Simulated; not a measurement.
## LiTi16: course of a relaxation

Method: DFT PBE, scalar-relativistic, plane waves, PAW. Settings: 420 eV cutoff, 4×4×4 k-mesh, shifted by half a step, Gaussian smearing of 0.10 eV, no spin polarisation.

What was changed: Li interstitial, charge +0, atoms relaxed.


Spin polarisation was left out.

Command:

```bash
dft run input.yaml --threads 4 --pin off --max-ram 8192MiB --backend cpu --events-out ev --progress --plain --runs-dir out
```

Input:

```yaml
crystal:
  lattice:
    - [6.511011052, 0.0, 0.0]
    - [0.0, 6.511011052, 0.0]
    - [0.0, 0.0, 6.511011052]
  atoms:
    - { symbol: Ti, position: [0.0, 0.0, 0.0] }
    - { symbol: Ti, position: [0.5, 0.0, 0.0] }
    - { symbol: Ti, position: [0.0, 0.5, 0.0] }
    - { symbol: Ti, position: [0.0, 0.0, 0.5] }
    - { symbol: Ti, position: [0.25, 0.25, 0.25] }
    - { symbol: Ti, position: [0.5, 0.5, 0.0] }
    - { symbol: Ti, position: [0.5, 0.0, 0.5] }
    - { symbol: Ti, position: [0.75, 0.25, 0.25] }
    - { symbol: Ti, position: [0.0, 0.5, 0.5] }
    - { symbol: Ti, position: [0.25, 0.75, 0.25] }
    - { symbol: Ti, position: [0.25, 0.25, 0.75] }
    - { symbol: Ti, position: [0.5, 0.5, 0.5] }
    - { symbol: Ti, position: [0.75, 0.75, 0.25] }
    - { symbol: Ti, position: [0.75, 0.25, 0.75] }
    - { symbol: Ti, position: [0.25, 0.75, 0.75] }
    - { symbol: Ti, position: [0.75, 0.75, 0.75] }
    - { symbol: Li, position: [0.2471957304, 0.1197390048, 0.0052231951] }
basis:
  ecutwfc: 420
  xc_grid: 2
kpoints:
  mp_grid: { grid: [4, 4, 4], shift: [0.5, 0.5, 0.5] }
hamiltonian:
  xc: pbe
scf:
  occupations: { method: gaussian, width: 0.1 }
output:
  forces: true
  stress: false
  eigenvalues: true
relax:
  adjacent_minimum: "off"
  f_tol: 0.02
  max_steps: 60
```

F is the free energy.

At step 8 the energy rises: a step can overshoot before the optimiser corrects it.

Steps:

| step | F − F(1) (eV) | largest force component (eV/Å) |
| --- | --- | --- |
| 1 | 0.0000 | 3.948 |
| 2 | -1.5861 | 3.032 |
| 3 | -3.4062 | 1.221 |
| 4 | -3.8007 | 0.847 |
| 5 | -3.9405 | 0.266 |
| 6 | -4.0463 | 0.271 |
| 7 | -4.1205 | 0.203 |
| 8 | -4.0648 | 0.421 |
| 9 | -4.1504 | 0.170 |
| 10 | -4.1844 | 0.141 |
| 11 | -4.1647 | 0.389 |
| 12 | -4.2224 | 0.089 |
| 13 | -4.2285 | 0.126 |
| 14 | -4.2196 | 0.137 |
| 15 | -4.2391 | 0.046 |
| 16 | -4.2319 | 0.097 |
| 17 | -4.2412 | 0.018 |
| 18 | -4.2418 | 0.018 |

Relaxed structure:

```xyz
17
Lattice="6.5110 0.0000 0.0000 0.0000 6.5110 0.0000 0.0000 0.0000 6.5110" Properties=species:S:1:pos:R:3 pbc="T T T"
Ti   -0.3642   -0.4699   -0.0497
Ti    3.4895   -0.0193    0.0374
Ti    0.1289    3.2719   -0.1027
Ti   -0.0519   -0.1048    2.9367
Ti    1.6189    2.1573    2.0038
Ti    3.2563    3.1200   -0.1018
Ti    3.3164    0.1561    2.8953
Ti    5.0849    1.8027    1.6519
Ti   -0.0109    3.4818    3.5908
Ti    1.6886    4.8295    1.6628
Ti    1.6012    1.5160    4.6753
Ti    3.3442    3.1760    3.5528
Ti    4.8135    4.5397    1.6547
Ti    5.0839    1.4493    4.8003
Ti    1.7145    5.1509    4.7909
Ti    4.6273    5.0241    4.6715
Li    1.3346    0.7645    0.4300
```

The run converged. It took 6.3 min on 4 threads of Intel(R) Xeon(R) Platinum 8375C CPU @ 2.90GHz (Ice Lake), with other jobs on the host, peak memory 1.5 GiB.